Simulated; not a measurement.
## Ir3Os under strains and displacements

Theory: DFT PBEsol, scalar-relativistic, plane waves, PAW.

Plane waves to 420 eV, a k mesh through Γ of 12×12×12 on the computed 4-atom cell and Gaussian smearing (0.10 eV); no spin polarisation.

Reference cell:

```
Os Ir
1.0
     3.84807    0.00000    0.00000
     0.00000    3.84807    0.00000
     0.00000    0.00000    3.84807
Os Ir
1 3
Cartesian
  0.0000 0.0000 0.0000
  0.0000 1.9240 1.9240
  1.9240 1.9240 0.0000
  1.9240 0.0000 1.9240
```

Each variant moves atoms of this cell by the vectors given, if any (Å), and then applies a symmetric strain (tensor components, Cartesian axes). The reference cell isn't relaxed at this level. Energies are per atom at zero smearing, counted from the lowest variant. Pressure is positive in compression.

1. strain (xx yy zz yz xz xy, %) -3.64 -3.64 -3.64 0.00 0.00 0.00
2. strain (xx yy zz yz xz xy, %) -0.45 -0.45 -0.45 0.00 0.00 0.00
3. strain (xx yy zz yz xz xy, %) 0.63 0.63 0.63 0.00 0.00 0.00

```tsv
variant	ΔE (meV/atom)	P (GPa)	space group
1	167.7	47.09	Pm-3m
2	0.0	-1.49	Pm-3m
3	21.9	-13.19	Pm-3m
```

Spin–orbit coupling is left out, which can shift energies with elements as heavy as these.

Run times: 3 timed runs behind this (PBEsol single point; inputs of 4 atoms) took 12 to 19 s of wall time each, on one thread (processor not recorded). Launch command: `dft run input.yaml --threads 1 --pin off --max-ram 1331MiB --backend cpu --events-out ev --progress --plain --runs-dir out`. The program was a development build.
